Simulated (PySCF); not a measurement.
A molecule or molecular ion has these computed properties:

| Quantity | Value |
|---|---|
| highest occupied level (PBE/def2-TZVPD, PySCF; gas phase, geometry B3LYP-D3(BJ)/def2-SVP) | -14.18 eV |
| mean static polarisability (PBE/def2-TZVPD, PySCF; gas phase, geometry B3LYP-D3(BJ)/def2-SVP) | 26.2 bohr³ |
| orbital gap (HF/def2-TZVPD, PySCF; gas phase, geometry B3LYP-D3(BJ)/def2-SVP) | 12.91 eV |
| highest occupied level (HF/def2-TZVPD, PySCF; gas phase, geometry B3LYP-D3(BJ)/def2-SVP) | -19.25 eV |
| mean static polarisability (HF/def2-TZVPD, PySCF; gas phase, geometry B3LYP-D3(BJ)/def2-SVP) | 23.2 bohr³ |
| orbital gap (PBE/def2-TZVPD, PySCF; gas phase, geometry B3LYP-D3(BJ)/def2-SVP) | 1.66 eV |

**Question.** Identify it.
(A) C2H4Si (SMILES C#C[SiH3])
(B) FNa (SMILES [F][Na])
(C) C2F3⁺, the cation with charge +1, run as a singlet (SMILES, charge left out: F[C]=C(F)F)
(D) HF2GaSe (SMILES [F][Ga]([F])[SeH])

**Answer.** C, the cation C2F3⁺ (SMILES, charge left out: F[C]=C(F)F). Its positive charge pulls the levels far down. The others are neutral and differ: FNa (SMILES [F][Na]) has highest occupied level -5.08 eV (PBE/def2-TZVPD, PySCF; gas phase, geometry B3LYP-D3(BJ)/def2-TZVPD) and orbital gap 3.07 eV (PBE/def2-TZVPD, PySCF; gas phase, geometry B3LYP-D3(BJ)/def2-TZVPD); HF2GaSe (SMILES [F][Ga]([F])[SeH]) has orbital gap 4.11 eV (PBE/def2-TZVPD, PySCF) and highest occupied level -7.01 eV (PBE/def2-TZVPD, PySCF); C2H4Si (SMILES C#C[SiH3]) has orbital gap 5.99 eV (PBE/def2-TZVPD, PySCF; gas phase, geometry TPSSh-D3(BJ)/def2-TZVP) and highest occupied level -7.12 eV (PBE/def2-TZVPD, PySCF; gas phase, geometry TPSSh-D3(BJ)/def2-TZVP).
